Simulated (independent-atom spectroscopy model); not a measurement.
# Electron backscattering and penetration of Hf₂Ni

Material: Hf₂Ni, density 12.815 g/cm³ (from a cell in the Crystallography Open Database). Monte Carlo simulation with 6000 electron tracks, free-atom Dirac elastic cross sections and the Joy-Luo stopping power; no straggling, secondaries or channelling.

Beam tilt 0° from the normal.

```
beam (keV)  backscatter coefficient  mean exit energy / beam energy  depth holding 99 % of tracks (nm)  median deposition depth (nm)  radius holding 90 % of exits (nm)
         2                     0.40                            0.73                                 30                           8.1                                 12
         3                     0.41                            0.73                                 49                            14                                 21
        20                     0.44                            0.76                                760                           220                                400
```

Run: 0.67 s of CPU time on 1 thread of Intel(R) Xeon(R) Processor @ 2.60GHz (shared host), peak memory 0.87 GiB.
